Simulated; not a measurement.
Data sheet: MoN (DFT)

MoN:
```
CELL_PARAMETERS angstrom
      0.00000     2.14606     2.14606
      2.14606     0.00000     2.14606
      2.14606     2.14606     0.00000
ATOMIC_POSITIONS crystal
  Mo 0.50000 0.50000 0.50000
  N  0.00000 0.00000 0.00000
```

Space group Fm-3m (No. 225), rock salt; conventional cell a = b = c = 4.2921 Å, α = β = γ = 90.00°.

Method: the unnamed program at the PBEsol level (PAW). The cell and atoms are relaxed at this level. Other levels are named where they apply.

**Cell and energy**

```json
{
 "volume_per_atom": "9.88 Å³",
 "density": "9.24 g/cm³",
 "Formation energy from the elements (no fitted shifts)": "-0.20 eV/atom"
}
```

**Electronic structure**

```json
{
  "electronic_character": "metallic (no gap)",
  "Density of states at the Fermi level": "0.84 states/eV per atom (mean over ±0.08 eV)",
  "Gap with spin–orbit coupling": "none (metallic)"
}
```

**Magnetism**

```json
{
  "magnetic_order": "non-magnetic (starting moments vanished)"
}
```

**Mechanics**

```json
{
 "Bulk modulus (Birch–Murnaghan fit)": "359 GPa",
 "Pressure derivative B′": "4.5",
 "Elastic constants (relaxed ions, GPa)": "C11 = 647, C12 = 215, C44 = -39.8",
 "mechanical_stability": "unstable (C has a negative eigenvalue)"
}
```

**Phonons**

```json
{
 "highest_zone_centre_frequency": "23.8 meV",
 "zone_centre_stability": "no imaginary mode at Γ"
}
```

The start of the workflow was typed in or built on a structure type; the Crystallography Open Database copy checked does not list it. COD files the formula under space group No. 186, so this cell is another polymorph or a model. Its standing as an ambient phase is unchecked. The cell was relaxed with PBEsol under the symmetry of its start. The workflow began spin-polarised and lost its moments. As this level gives no gap, shear constants depend on the k-mesh and smearing (Fermi–Dirac, 0.1 eV here). As this level gives no gap, phonon frequencies hold no LO–TO term and depend on the k-mesh and smearing (Fermi–Dirac, 0.1 eV here). On the denser mesh and wider smearing of the elastic run this cell carries a stress of 0.4 GPa. The references are the lowest solids computed at this level, not always the standard phases (solids in place of the gases). Spin–orbit coupling is left out wherever it is not named.

Potentials: the earlier of the program's two PAW sets. The files were generated under PBE; for other functionals the program regenerates the frozen cores, and for LDA and PBEsol the local potential too.
